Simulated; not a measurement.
A starting guess for YN:

```yaml
crystal:
  lattice:
    - [-1.58526, 1.58526, 5.36690]
    - [1.58526, -1.58526, 5.36690]
    - [1.58526, 1.58526, -5.36690]
  atoms:
    - { symbol: Y, position: [0.50000, 0.50000, 0.00000] }
    - { symbol: Y, position: [0.25000, 0.75000, 0.50000] }
    - { symbol: N, position: [0.91600, 0.91600, 0.00000] }
    - { symbol: N, position: [0.66600, 0.16600, 0.50000] }
```

Question: What pressure and largest force component does the unnamed program at the PBE level (PAW) find here?

Answer: 13.9 GPa and 0.10 eV/Å.

Question: Cell and atoms are relaxed under the start's symmetry. What changes?

Answer: The volume grows by 9.6 % and the energy changes by -124 meV/atom; space group I4_1md. Structure at the end of this first relaxation, on an 11×11×11 k-mesh:
```yaml
crystal:
  lattice:
    - [-1.58089, 1.58089, 5.91721]
    - [1.58089, -1.58089, 5.91721]
    - [1.58089, 1.58089, -5.91721]
  atoms:
    - { symbol: Y, position: [0.49959, 0.49959, 0.00000] }
    - { symbol: Y, position: [0.24959, 0.74959, 0.50000] }
    - { symbol: N, position: [0.91641, 0.91641, 0.00000] }
    - { symbol: N, position: [0.66641, 0.16641, 0.50000] }
```

A made-up cell: these elements were put on the sites of a structure type; neither database checked (COD, Materials Project) lists it. COD files the formula under space group No. 225, so this cell is another polymorph or a model. Its standing as an ambient phase is unchecked. The PBE relaxation kept the symmetry of its start; whether a distortion lowers the energy is not shown. No spin polarisation was allowed.

Potentials: the later of the program's two PAW sets.
